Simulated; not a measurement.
Question: Each is relaxed and computed with DFT-PBEsol with PAW potentials. Which is the only metal?
A) GaAs, P6_3mc (Ga on 2b, As on 2b, Ga on 2a, As on 2a)
B) Zn3InGaO6, R3m (Pearson symbol hR11)
C) Ga2AsP, R3m (Ga on 3a, Ga on 3a, P on 3a, As on 3a)
D) Ga2BiAs, R3m (Ga on 3a, Ga on 3a, Bi on 3a, As on 3a)

Answer: D, Ga2BiAs, R3m (Ga on 3a, Ga on 3a, Bi on 3a, As on 3a). Ga2BiAs: metal; Ga2AsP: gap 0.96 eV (direct); GaAs: gap 0.43 eV (direct); Zn3InGaO6: gap 1.00 eV (direct). Built on a structure type that need not be the filed one of that space group: GaAs, P6_3mc (Ga on 2b, As on 2b, Ga on 2a, As on 2a). Not the usual ambient phase: GaAs, P6_3mc (Ga on 2b, As on 2b, Ga on 2a, As on 2a). Standing as an ambient phase not checked: Ga2BiAs, R3m (Ga on 3a, Ga on 3a, Bi on 3a, As on 3a); Ga2AsP, R3m (Ga on 3a, Ga on 3a, P on 3a, As on 3a); Zn3InGaO6, R3m (Pearson symbol hR11). Perhaps ordered models of mixed-site phases: Ga2AsP, R3m (Ga on 3a, Ga on 3a, P on 3a, As on 3a). All cells were relaxed under the symmetry of their starts (and spin orders); stability against distortions was not tested throughout. Spin–orbit coupling is left out wherever it is not named.

Potentials: the later of the program's two PAW sets.
